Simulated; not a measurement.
An unnamed-code run. Input:

Unnamed-code input:
```yaml
crystal:
  lattice:
    - [-2.7826900594, 2.7826900594, 5.4708007098]
    - [2.7826900594, -2.7826900594, 5.4708007098]
    - [2.7826900594, 2.7826900594, -5.4708007098]
  atoms:
    - { symbol: Zn, position: [0.5, 0.5, 0.0] }
    - { symbol: Ga, position: [0.25, 0.75, 0.5] }
    - { symbol: Ga, position: [0.0, 0.0, 0.0] }
    - { symbol: Se, position: [0.6316190637, 0.1248658101, 0.0208989693] }
    - { symbol: Se, position: [0.8751341899, 0.8960331591, 0.5067532535] }
    - { symbol: Se, position: [0.1039668409, 0.6107200944, 0.9791010307] }
    - { symbol: Se, position: [0.3892799056, 0.3683809363, 0.4932467465] }
kpoints:
  mp_grid: { grid: [7, 7, 7] }
hamiltonian:
  xc: r2scan
  pseudopotentials: { kind: paw }
scf:
  occupations: { method: gaussian, width: 0.01 }
relax:
  f_tol: 0.01
  max_steps: 60
  cell: { stress_tol: 0.008 }
output: { eigenvalues: true }
```

Output (shortened):

```
Relaxation: its limit of steps is 60 (relax.max_steps)
Pseudopotentials: kind: paw
Pseudopotential: Zn, paw, valence charge 12
Pseudopotential: Ga, paw, valence charge 13
Pseudopotential: Se, paw, valence charge 16
Functional definition: r2SCAN
Crystal: 7 atoms, lattice volume = 169.450 Å³
Basis set: ecut = 500 eV, 4283 PW (Γ), exchange–correlation on 200×200×200 points (64 copies of the dense FFT grid, shifted against one another)
Bands: 62, of which v1, the nominal top of the filled ones, is band 51 counted from 1 (50 counted from 0)
Symmetry: 4 space group operations
Space group: I-4 (ITA 82), of the structure as read, at distance tolerance 5.5e-5 Å
k-points: 52 of 343 (time reversal used)
PAW frozen core: Zn, regenerated for the run's functional
PAW frozen core: Ga, regenerated for the run's functional
PAW frozen core: Se, regenerated for the run's functional
Initial wavefunctions: pseudopotential atomic-orbital guess
Eigensolver: davidson
Functional: x = r2scan, c = r2scan; τ floored in thin density (d = 2e-4 eV/Å³)
all-band conjugate gradients solve this SCF's bands
SCF 1 converged in 8 iterations: F = -32824.118839 eV  dr2 = 6.15e-8
relax step   1: F+E_penalty+E_count = -32824.11883911 eV  Δ(F+E_penalty+E_count) = +0.000e0 eV  max|allowed force component| = 2.592e-3 eV/Å  Δτ_max = 0.0000 Å  P = -0.010 GPa  Ω = 169.450 Å³  (8 SCF iters, dr2 threshold 1.00e-7 eV, accepted)
density extrapolation: transplant  |δρ|_rms = 4.324e-2 e/Å³  SAD shift = 3.593e-3 e/Å³
Crystal: 7 atoms, lattice volume = 169.389 Å³
Initial density: handed on by an earlier stage of this run
Initial wavefunctions: those handed on with the density
SCF 2 converged in 6 iterations: F = -32824.118857 eV  dr2 = 9.02e-10
relax step   2: F+E_penalty+E_count = -32824.11885729 eV  Δ(F+E_penalty+E_count) = -1.818e-5 eV  max|allowed force component| = 9.342e-4 eV/Å  Δτ_max = 0.0006 Å  P = +0.003 GPa  Ω = 169.389 Å³  energy of the carried Pulay correction = +9.627e-6 eV  (6 SCF …
Crystal: 7 atoms, lattice volume = 169.389 Å³
Initial wavefunctions: pseudopotential atomic-orbital guess (no wavefunctions were taken with the density)
SCF 3 converged in 6 iterations: F = -32824.118849 eV  dr2 = 4.72e-13
relax step   3: F+E_penalty+E_count = -32824.11884929 eV  Δ(F+E_penalty+E_count) = +7.996e-6 eV  max|allowed force component| = 9.325e-4 eV/Å  Δτ_max = 0.0000 Å  P = +0.003 GPa  Ω = 169.389 Å³  stress off target by 4.63e-3 GPa  SCF on the basis re-selected at …
SCF converged after 6 iterations
Stability not checked: this state was not tested for a lower state beside it, because too few of the mixer's solves of this state at the end of the SCF gave a …
Free energy (F): -32824.118849 eV
Harris-Foulkes:  -32824.118849 eV  (|F-HF|=0.00e0)
Internal energy: -32824.118849 eV  (E = F + TS)
E sigma→0 (E₀):  -32824.118849 eV
Fermi energy:    7.307533 eV
--- Per-component energies (eV) ---
  E_band       = -1789.731406
  E_kinetic    = 834.786671
  E_local      = -16283.142947  (includes V_loc(G=0)·N_el)
  E_nonlocal   = -905.947575
  E_hartree    = 7784.249335
  E_xc         = -640.596385
  E_vxc        = -593.677353  (∫ρ·V_xc dr)
  E_paw        = -13562.054946  (= ΣΔE_a)
  E_vpaw       = -439.986302  (= ΣTr[D̂ρ^β])
  E_aug_tail   = -0.000935  (compensation charges beyond the density's cutoff)
  E_vtau       = 29.738399  (kinetic-family band-sum trace: ∫τ·v_τ [+ j·A + Jᵃ·Aᵃ] dr)
  E_ewald      = -10042.864228
  E_core_change = -8.547839  (= ΣΔE_core)
  E_smearing   =  0.000000  (= −TS)
  E_closure    =  0.000000  (closes the sum)
  Σ components = -32824.118849   (vs F -32824.118849, Δ=0.00e0)
--- Forces (eV/Å), atoms counted from 1 ---
  atom   1  Zn     0.00000000     0.00000000     0.00000000
  atom   2  Ga     0.00000000     0.00000000     0.00000000
  atom   3  Ga     0.00000000     0.00000000     0.00000000
  atom   4  Se    -0.00093246    -0.00070165     0.00058900
  atom   5  Se    -0.00070165     0.00093246    -0.00058900
  atom   6  Se     0.00093246     0.00070165     0.00058900
  atom   7  Se     0.00070165    -0.00093246    -0.00058900
  max |Σ_I F_I| component: 7.16e-18 eV/Å
--- Stress (GPa, compression-positive) ---
        0.004629       0.000000       0.000000
        0.000000       0.004629       0.000000
        0.000000       0.000000      -0.001398
  P = ⅓ Tr σ = 0.0026 GPa (0.026 kbar)
  The stress holds the Pulay correction. Without it, at fixed plane waves, as pw.x and ABINIT print it: P = -0.0229 GPa
  The stress includes an estimate of the error left by incomplete SCF convergence (largest component  0.0000 GPa …
--- Band table (eV; the first three rows and the last of 52) ---
  k-point 0: bands = ["-41.3204", "-41.3202", "-41.3200", "-41.3200", "-41.3191", "-41.3190", "-41.3189", "-41.3189", "-41.2497", "-41.2495", "-41.2495", "-41.2495", "-41.2230", "-41.2229", "-41.2227", "-41.2227", "-41.2067", "-41.2065", "-41.2064", …
  k-point 1: bands = ["-41.3203", "-41.3202", "-41.3200", "-41.3200", "-41.3191", "-41.3190", "-41.3190", "-41.3189", "-41.2497", "-41.2495", "-41.2495", "-41.2495", "-41.2230", "-41.2229", "-41.2227", "-41.2227", "-41.2067", "-41.2065", "-41.2064", …
  k-point 2: bands = ["-41.3202", "-41.3201", "-41.3201", "-41.3200", "-41.3191", "-41.3190", "-41.3190", "-41.3189", "-41.2496", "-41.2495", "-41.2495", "-41.2495", "-41.2230", "-41.2228", "-41.2227", "-41.2227", "-41.2066", "-41.2065", "-41.2065", …
  k-point 51: bands = ["-41.3203", "-41.3203", "-41.3200", "-41.3199", "-41.3191", "-41.3190", "-41.3190", "-41.3189", "-41.2497", "-41.2496", "-41.2495", "-41.2495", "-41.2231", "-41.2228", "-41.2227", "-41.2227", "-41.2068", "-41.2064", "-41.2064", …
  band table: 62 of 62 bands, residual norms ≤ 1.0e-3 eV
--- Relaxed structure (2 steps of the walk, 2 accepted, 1 SCFs on fresh bases) ---
  F+E_penalty+E_count = -32824.11884929 eV   max|allowed force component| = 9.325e-4 eV/Å   (the final SCF, on the basis selected at the relaxed cell)
to start a new deck from the relaxed geometry:
  cell:  # Å, volume = 169.3890 Å³
    - [-2.782902842330948, 2.782902842330948, 5.468008240462473]
    - [2.782902842330948, -2.782902842330948, 5.468008240462473]
    - [2.782902842330948, 2.782902842330948, -5.468008240462473]
  atoms:
    - { symbol: Zn, position: [0.5, 0.5, 0.0] }
    - { symbol: Ga, position: [0.25, 0.75, 0.5] }
    - { symbol: Ga, position: [2.6835110098851717e-17, -1.6850207967939506e-17, 0.0] }
    - { symbol: Se, position: [0.6315877732622279, 0.12484620885626932, 0.020956858151152863] }
    - { symbol: Se, position: [0.8751537911437306, 0.8961106492948836, 0.5067415644059585] }
    - { symbol: Se, position: [0.10388935070511651, 0.6106309151110749, 0.979043141848847] }
    - { symbol: Se, position: [0.3893690848889249, 0.36841222673777196, 0.4932584355940415] }
```

Cost: about 4 core-minutes (a rough figure) on shared cores.

The first step of the workflow began from a Materials Project structure, measured or hypothetical; the Crystallography Open Database copy checked does not list it. Its standing as an ambient phase is unchecked. The r²SCAN relaxation kept the symmetry of its start; its stability against distortions is not shown here. Scalar-relativistic: spin–orbit coupling is off unless named, which matters more the heavier the elements.

Potentials: the later of the program's two PAW sets.

The unnamed code is a plane-wave DFT program.
